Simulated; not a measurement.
YbC in the PbO-type structure

Level of theory: DFT, PBE+U (U_eff = 6 eV on Yb 4f), scalar-relativistic, collinear spin; plane waves to 420 eV with PAW datasets, 8×8×8 k-mesh, Gaussian smearing of 0.05 eV. The datasets are the program's generated set soft_2.

```
Yb C
1.0
     4.30645    0.00000    0.00000
     0.00000    4.30645    0.00000
     0.00000    0.00000    3.31735
Yb C
2 2
Direct
  0.50000 0.00000 0.34446
  0.00000 0.50000 0.65554
  0.00000 0.00000 0.00000
  0.50000 0.50000 0.00000
```

The cell came from substitution into a structure type; no database entry of this phase was matched, which doesn't show that none exists.

Magnetic state: non-magnetic, site spin moments none.

The run above is the reference. The same cell was run again with other input settings; several of them aren't fit for production, so the rows show the settings' effect and aren't properties of the material.

```tsv
keys changed	outcome	ΔE (meV/atom)	P (GPa)	gap on the mesh (eV)	cell moment (μB)	largest force component (eV/Å)	SCF iterations	rough core-seconds	new warnings
none (reference)	converged	0.0	-0.1	metal	0.00	0.000	–	–	–
scf.occupations.width: 0.05 → null; scf.occupations.method: "gaussian" → "tetrahedron_uncorrected"; accuracy: "medium"	converged	19.9	-0.1	metal	0.00	0.006	21	70	band table not solved further
```

ΔE is the energy with the smearing extrapolated to zero. It is left out where the change alters the Hamiltonian or the spin treatment. The varied runs start from atomic densities (corrected by the program's trained start where that serves), with the default search for lower states unless a row changes it.

**Question.** What happens with these changes: scf.occupations.width: 0.05 → null; scf.occupations.method: "gaussian" → "tetrahedron_uncorrected"; hamiltonian.xc: "pbe" → "lda"?

**Answer.** outcome converged, P (GPa) -8.7, gap on the mesh (eV) metal, cell moment (μB) 0.00, largest force component (eV/Å) 0.199, SCF iterations 19, rough core-seconds 50, new warnings band table not solved further.

4 further runs (cut off, refused for memory, with changed atoms or starts, or in doubt) are left out.

Of the reference: Scalar-relativistic only: spin–orbit splittings of the heavy atoms' levels are missing. The run wasn't fully tested for a lower electronic state. A U this large suits oxides and halides; in a less ionic compound it may overlocalise the f shell and swell the cell.

Hardware for the timed run behind this: 2 threads of Arm Neoverse V1. The host was shared, and the program was a development build.
